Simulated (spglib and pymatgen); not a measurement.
# ScBi structure problem

This cell was written in a non-standard basis with a shifted origin.

```
ScBi
1.0
    2.83405     1.02112    -3.01179
    1.64057    -3.03558    -2.49784
   -2.28999    -4.25500    -3.59747
Bi Sc
1 1
Direct
  0.43144   0.81493   0.00602
  0.43144   0.81493   0.50602
```

**Question.** Find the space group, the conventional cell and the occupied Wyckoff positions.

**Answer.** Cubic, point group m-3m, Pearson symbol cF8, rock salt structure; the primitive cell holds 2 atoms. Sites, in one of the equivalent choices of origin:

Space group Fm-3m (No. 225); a = b = c = 6.0242 Å, α = β = γ = 90.00°

```csv
atom,site,symmetry,x,y,z
Sc,4b,m-3m,0.5000,0.5000,0.5000
Bi,4a,m-3m,0.0000,0.0000,0.0000
```

The structure is the DFT-relaxed one (GGA, GGA+U or r2SCAN) of Materials Project entry mp-570632. (spglib and pymatgen; tolerance 0.01 Å.)
